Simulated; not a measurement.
# Lu₂NiMoO₆, settings compared

Run with:

```bash
dft run input.yaml --threads 1 --pin off --max-ram 2560MiB --backend cpu --events-out ev --progress --plain --runs-dir out
```

input.yaml:

```yaml
crystal:
  lattice:
    - [0.0, 5.310113, 0.0]
    - [5.310113, 0.0, 0.0]
    - [2.655057, 2.655057, -3.777544]
  atoms:
    - { symbol: O, position: [0.2426, 0.2426, 0.5148] }
    - { symbol: O, position: [0.7574, 0.7574, 0.4852] }
    - { symbol: Ni, position: [0.5, 0.5, 0.0] }
    - { symbol: Mo, position: [0.0, 0.0, 0.0] }
    - { symbol: Lu, position: [0.75, 0.25, 0.5] }
    - { symbol: Lu, position: [0.25, 0.75, 0.5] }
    - { symbol: O, position: [0.2187, 0.2689, 0.0] }
    - { symbol: O, position: [0.2689, 0.7813, 0.0] }
    - { symbol: O, position: [0.7813, 0.7311, 0.0] }
    - { symbol: O, position: [0.7311, 0.2187, 0.0] }
  symmetry: { tolerance: 0.0003 }
kpoints:
  mp_grid: { grid: [5, 5, 5], shift: [0, 0, 0] }
magnetization:
  spin_polarized: false
scf:
  occupations: { method: tetrahedron }
hamiltonian:
  pseudopotentials: { kind: paw }
  xc: r2scan
basis:
  ecutwfc: 500
output:
  forces: true
  stress: true
  eigenvalues: true
```

Origin of the cell: a known structure type with other elements, at an estimated volume, so it need not be a known compound.

Output of this run (shortened):

```
SCF iter   1: F=—  HF=-43715.927760 eV  Δρ=1.04e-1  dr2=1.17e1  dr2_τ=7.24e-1  defer=2
SCF iter   2: F=—  HF=-43725.645946 eV  Δρ=5.05e-1  dr2=2.72e2  dr2_τ=3.90e0  defer=112  recentre
SCF iter   3: F=—  HF=-43716.021968 eV  Δρ=2.15e-2  dr2=3.62e-1  dr2_τ=6.63e-2  defer=94
SCF iter   4: F=—  HF=-43716.048627 eV  Δρ=3.19e-2  dr2=1.07e0  dr2_τ=3.12e-2  defer=109  recentre
SCF iter   5: F=—  HF=-43716.023203 eV  Δρ=8.31e-3  dr2=4.56e-2  dr2_τ=1.97e-3  defer=109
[… 6 lines left out …]
SCF iter  12: F=—  HF=-43716.020523 eV  Δρ=8.87e-5  dr2=4.51e-6  dr2_τ=2.68e-7  defer=110
SCF iter  13: F=—  HF=-43716.020514 eV  Δρ=7.38e-5  dr2=5.31e-6  dr2_τ=7.03e-8  defer=110
SCF iter  14: F=—  HF=-43716.020518 eV  Δρ=1.34e-5  dr2=1.55e-7  dr2_τ=8.73e-9  defer=110
SCF iter  15: F=—  HF=-43716.020516 eV  Δρ=2.85e-5  dr2=8.20e-7  dr2_τ=9.02e-9
SCF iter  16: F=-43716.020515 eV  HF=-43716.020515 eV  Δρ=4.64e-6  dr2=2.15e-8  dr2_τ=1.15e-9
SCF 1 converged in 16 iterations: F = -43716.020515 eV  dr2 = 2.15e-8
SCF converged after 16 iterations
Stability not checked: this state was not tested for a lower state beside it, because cold or Methfessel-Paxton smearing, or corrected tetrahedra, fill the levels in a way that the test cannot read (fill_not_monotonic; […]
Free energy (F): -43716.020515 eV
Harris-Foulkes:  -43716.020515 eV  (|F-HF|=1.53e-8)
Internal energy: -43716.016165 eV  (E = F + TS)
E sigma→0 (E₀):  -43716.020515 eV
Entropy (-TS):   -0.004349 eV (-0.435 meV/atom)
Fermi energy:    18.324124 eV
--- Per-component energies (eV) ---
  E_band       = -188.813196
  E_kinetic    = 2635.284256
  E_local      = -18487.951614  (includes V_loc(G=0)·N_el)
  E_nonlocal   = 2222.425717
  E_hartree    = 7573.863034
  E_xc         = -1131.506296
  E_vxc        = -1596.709078  (∫ρ·V_xc dr)
  E_paw        = -20593.985260  (= ΣΔE_a)
  E_vpaw       = -206.826534  (= ΣTr[D̂ρ^β])
  E_aug_tail   = 0.006477  (compensation charges beyond the density's cutoff)
  E_vtau       = 97.236694  (kinetic-family band-sum trace: ∫τ·v_τ [+ j·A + Jᵃ·Aᵃ] dr)
  E_ewald      = -15934.794606
  E_core_change = 0.642128  (= ΣΔE_core)
  E_smearing   = -0.004349  (= −TS)
  Σ components = -43716.020515   (vs F -43716.020515, Δ=0.00e0)
--- Forces (eV/Å), atoms counted from 1 ---
[… 5 lines left out …]
  atom   6  Lu    -0.000000    -0.000000    -0.000000
  atom   7  O      3.385805     1.095093     0.000000
  atom   8  O     -1.095093     3.385805     0.000000
  atom   9  O     -3.385805    -1.095093    -0.000000
  atom  10  O      1.095093    -3.385805    -0.000000
  max |Σ_I F_I| component: 4.44e-16 eV/Å
--- Stress (GPa, compression-positive) ---
       21.267825      -0.000002      -0.000000
        0.000002      21.267825      -0.000000
       -0.000000      -0.000000      22.731520
  P = ⅓ Tr σ = 21.7557 GPa (217.557 kbar)
```

The same input was run again with these changes:

1. `scf.mixing.algorithm` default → anderson; `scf.mixing.beta` default → 0.5; `scf.mixing.ndim` default → 16
2. `magnetization` { spin_polarized: false } → { spin_polarized: true } (starts: flip); typed moments: none
3. `crystal.symmetry` { tolerance: 0.0003 } → { detect: false }
4. `crystal.atoms[0].symbol` O → Xx; `scf.max_iter` default → 100

| run | end | SCF iterations | P (GPa) | max force component (eV/Å) | moment (μB) | ΔE(σ→0) (meV/atom) |
| --- | --- | --- | --- | --- | --- | --- |
| base | converged | 16 | 21.76 | 3.386 | – | 0 |
| 1 | converged | 16 | 21.76 | 3.386 | – | 0.00 |
| 2 | converged | 26 | 24.38 | 4.480 | 4.00 | -155.77 |
| 3 | converged | 15 | 21.76 | 3.386 | – | 0.00 |
| 4 | input refused | 0 | – | – | – | – |

Energies are compared only where functional, datasets, charge and starting cell are the same.

Caveats of the base run: forces and stress under tetrahedra may miss the slope of the energy; no spin polarisation, so a magnetic state may lie lower; no spin-orbit coupling, though heavy elements are present; the k mesh is coarse if the cell is a metal.

Run 2: one start, so the magnetic state may not be the lowest; spin is on but no moment was typed.

The base run took 21 s on 1 thread of Intel(R) Xeon(R) Platinum 8559C (Emerald Rapids) (shared host), peak memory 0.91 GiB, from the program's own first density.
